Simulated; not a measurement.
## Ba2PCl, one cell by several methods

```
Ba P Cl
1.0
     2.27096    1.28743    7.55174
    -2.36003    1.31058    7.57489
    -0.02448   -2.71156    7.58337
Ba P Cl
2 1 1
Direct
  0.24500 0.24500 0.24500
  0.75500 0.75500 0.75500
  0.50000 0.50000 0.50000
  0.00000 0.00000 0.00000
```

Atom numbers follow the list: Ba1, Ba2, P3, Cl4.

The cell is COD entry 1541841, as deposited and not checked against the literature; nothing was relaxed. The listed cell was then made from it by scaling, straining or moving an atom.

Spin–orbit coupling is left out, though it moves levels of the heavy atoms by tenths of an eV or more.

All numbers are computed: DFT, PBEsol, PAW with the program's default frozen-core files, scalar-relativistic; DFT, PBEsol, all-electron PAW with datasets made for the crystal, scalar-relativistic; DFT, PBEsol, all-electron LAPW, scalar-relativistic.

For PAW: a Γ-centred 6×6×6 k mesh, Fermi–Dirac smearing of 0.03 eV, cutoff 420 eV, no spin polarisation; the PAW files were made with PBE, and the program remakes their frozen cores for this functional. The crystal-made all-electron datasets (AE datasets) take a cutoff of 220 eV at this cell. LAPW targets a basis error of 1 meV/atom. The runs share mesh, smearing and spin set-up. Plane-wave (PAW) pressures include the program's estimate of the Pulay term.

Stress and pressure are positive in compression.

The change that made this cell: equal xy, yz and zx engineering shear strains of -1 %.

```tsv
quantity	PAW	AE datasets	LAPW
pressure (GPa)	-1.78	-1.78	-1.78
stress xx (GPa)	-1.39	-1.39	-1.39
stress yy (GPa)	-1.51	-1.51	-1.51
stress zz (GPa)	-2.43	-2.43	-2.43
stress yz (GPa)	0.24	0.24	0.24
stress xz (GPa)	0.30	0.30	0.30
stress xy (GPa)	0.27	0.27	0.27
force on Ba1, z (eV/Å)	-0.661	-0.662	-0.661
band gap (eV)	0.854	0.855	0.855
```

Timing: 3 timed runs behind this (inputs of 4 atoms) needed 12 to 49 s of wall time each, on one thread of Intel Xeon 6975P-C (Granite Rapids). Launch command: `dft run input.yaml --threads 1 --pin off --max-ram 4096MiB --backend cpu --events-out ev --progress --plain --runs-dir out`. The hosts were shared with other jobs. The program was a development build.
